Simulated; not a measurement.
**Question.** Free-standing sheets of Te, β-tellurene-type layer and CrGe2N4, MA2Z4 (prismatic core, outer Z over the empty site)-type layer are relaxed with the unnamed program at the PBE level (PAW). Aligned at the vacuum level, what band offsets and what type of junction result?

**Answer.** Te: VBM -4.84, CBM -3.57 eV; CrGe2N4: VBM -5.75, CBM -5.65 eV. Valence offset 0.91 eV (Te higher), conduction offset 2.09 eV (CrGe2N4 lower): type III (broken gap).

Natural alignment of Kohn–Sham levels: no interface dipole, strain or quasiparticle shift.

Began spin-polarised and lost the moments: CrGe2N4, MA2Z4 (prismatic core, outer Z over the empty site)-type layer. All cells were relaxed under the symmetry of their starts (and spin orders); stability against distortions was not tested throughout. Scalar-relativistic: spin–orbit coupling is off unless named, which matters more the heavier the elements. Constructed layers (a layer type filled with these elements): Te, β-tellurene-type layer; CrGe2N4, MA2Z4 (prismatic core, outer Z over the empty site)-type layer.

Potentials: the later of the program's two PAW sets.
